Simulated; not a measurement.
CeB6:
```yaml
crystal:
  lattice:
    - [4.09040, 0.00000, 0.00000]
    - [0.00000, 4.09040, 0.00000]
    - [0.00000, 0.00000, 4.09040]
  atoms:
    - { symbol: Ce, position: [0.50000, 0.50000, 0.50000] }
    - { symbol: B, position: [0.00000, 0.00000, 0.69842] }
    - { symbol: B, position: [0.00000, 0.00000, 0.30158] }
    - { symbol: B, position: [0.69842, 0.00000, 0.00000] }
    - { symbol: B, position: [0.30158, 0.00000, 0.00000] }
    - { symbol: B, position: [0.00000, 0.69842, 0.00000] }
    - { symbol: B, position: [0.00000, 0.30158, 0.00000] }
```

Relaxed with PBEsol (plane waves, PAW). Indices refer to the conventional cell of Pm-3m, a = b = c = 4.0904 Å, α = β = γ = 90.00°.

Question: Simulate the powder diffraction pattern (Ag Kα, λ = 0.560885 Å; lines above 1 %) up to 2θ = 30°.

Answer: Simulated powder pattern, Ag Kα, λ = 0.560885 Å (kinematic, ideal powder, no thermal factors, no anomalous dispersion; the 30 strongest lines at most, above 1 %, up to 2θ = 30°):

```csv
2θ (°),d (Å),I/Imax (%),hkl
7.86,4.090,61,(100)
11.13,2.892,100,(110)
13.64,2.362,44,(111)
15.76,2.045,23,(200)
17.64,1.829,55,(210)
19.34,1.670,30,(211)
22.36,1.446,12,(220)
23.74,1.363,35,(221)+(300)
25.04,1.293,25,(310)
26.29,1.233,16,(311)
27.48,1.181,2.8,(222)
28.62,1.134,10,(320)
29.73,1.093,21,(321)
```

The first step of the workflow began from a Materials Project structure, measured or hypothetical; the Crystallography Open Database files this formula in space group No. 221, but the cells were not matched. Whether it is the stable phase at ambient conditions was not checked. The PBEsol relaxation kept the symmetry of its start; its stability against distortions is not shown here. Magnetic state: the run started spin-polarised and ended ferromagnetic (one Ce per cell), a state chosen from 4 collinear starts compared on coarse meshes (ties went to the first, and starts can fall back to one state), not a proven ground state. The 4f shell is in the valence, and the state reached may lie above the lowest one. No Hubbard U is applied. Scalar-relativistic: spin–orbit coupling is off unless named, which matters more the heavier the elements.

Potentials: the later of the program's two PAW sets.
